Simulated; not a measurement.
Given:

AlAs (zinc blende)

```yaml
crystal:
  lattice:
    - [0.00000, 2.83898, 2.83898]
    - [2.83898, 0.00000, 2.83898]
    - [2.83898, 2.83898, 0.00000]
  atoms:
    - { symbol: As, position: [0.75000, 0.75000, 0.75000] }
    - { symbol: Al, position: [0.00000, 0.00000, 0.00000] }
```

This relaxed cell (volume V₀) is scaled evenly in all directions, its shape held. Symmetry pins the atoms to their sites.

All values below come from r2SCAN (plane waves to 500 eV, PAW, scalar-relativistic). k mesh 10×10×10 (Γ-centred), Fermi-Dirac smearing 0.05 eV. Energies are smeared free energies. Stress and pressure are positive under compression. AlAs was relaxed with its symmetry unable to fall. The zero of ΔE is the relaxed starting cell.

The scan covers V/V₀ from 0.900 to 1.100 in 13 points.

### Question
What is ΔE at V/V₀ = 0.900?

### Answer
64.9 meV/atom.

### Question
What pressure does the cell carry at V/V₀ = 0.900?

### Answer
9.96 GPa.

### Question
What is ΔE at V/V₀ = 1.100?

### Answer
45.9 meV/atom.

(Under strain, the slope of the energy per volume gives the stress and its curvature an elastic modulus.)
